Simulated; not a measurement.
NaMgF₃ (cubic perovskite), relaxed and computed with several functionals (plane waves, PAW).

| functional | a (Å) | gap (eV) | B₀ by P(V) fit (GPa) |
|---|---|---|---|
| PBEsol | [?] | [?] | [?] |
| LDA | 3.831 | 6.06 | 85.5 |
| HSE06 | 3.907 | 8.27 | 75.6 |

Task: What belongs in the gaps?

Result: 
- PBEsol, a (Å): 3.907
- PBEsol, gap (eV): 5.99
- PBEsol, B₀ by P(V) fit (GPa): 73.9

Standing as an ambient phase not checked: NaMgF3, cubic perovskite. Unstable at this level: NaMgF3, cubic perovskite with PBEsol; NaMgF3, cubic perovskite with LDA. All cells were relaxed under the symmetry of their starts (and spin orders); stability against distortions was not tested throughout.

Potentials: the later of the program's two PAW sets.

The program is a plane-wave DFT code.
